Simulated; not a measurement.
PbTe (rock salt)

```
CELL_PARAMETERS angstrom
      0.00000     6.37986     6.37986
      3.18993     3.18993     6.37986
      3.18993     3.18993     0.00000
ATOMIC_POSITIONS crystal
  Te 0.00000 0.50000 0.50000
  Te 0.50000 0.50000 0.50000
  Pb 0.00000 0.00000 0.00000
  Pb 0.50000 0.00000 0.00000
```

The atoms are displaced by Q × the pattern below (from a DFPT mode at X = (0.5, 0.5, 0.0), largest move 1; Q in Å), at fixed cell. It is one choice among 2 degenerate patterns. (q is in reciprocal vectors of the primitive cell; the cell shown is doubled to hold the pattern.)

| atom | x | y | z |
|---|---|---|---|
| Te1 | 0.000 | -0.620 | 0.000 |
| Te2 | 0.000 | 0.620 | 0.000 |
| Pb3 | 0.000 | 1.000 | 0.000 |
| Pb4 | 0.000 | -1.000 | 0.000 |

The numbers are results of LDA (plane waves to 420 eV, PAW, scalar-relativistic), not measurements. k mesh 9×9×9 (Γ-centred), Fermi-Dirac smearing 0.05 eV. The energy includes the smearing's −TS. PbTe was relaxed with its symmetry unable to fall. Spin-orbit coupling is left out, though Pb and Te are heavy. The relaxation of PbTe began in Pnma and ended in this group. The zero of ΔE is the undisplaced structure.

| Q (Å) | ΔE (meV/cell) | −dE/dQ from forces (eV/Å) |
|---|---|---|
| -0.280 | … | 0.433 |
| -0.233 | 36.0 | 0.338 |
| -0.187 | 22.3 | … |
| -0.140 | 12.2 | 0.181 |
| -0.093 | 5.3 | 0.115 |
| -0.047 | 1.3 | 0.056 |
| 0.000 | 0.0 | 0.000 |
| 0.047 | 1.3 | -0.056 |
| 0.093 | 5.3 | -0.115 |
| 0.140 | 12.2 | -0.181 |
| 0.187 | 22.3 | … |
| 0.233 | 36.0 | -0.338 |
| 0.280 | … | -0.433 |

Problem. Complete the blanks.

Solution. 
- -0.280, ΔE (meV/cell): 54.0
- -0.187, −dE/dQ from forces (eV/Å): 0.254
- 0.187, −dE/dQ from forces (eV/Å): -0.254
- 0.280, ΔE (meV/cell): 54.0

(A displaced cell: forces are minus the slopes of the energy, force constants its curvatures, and phonons follow from these.)
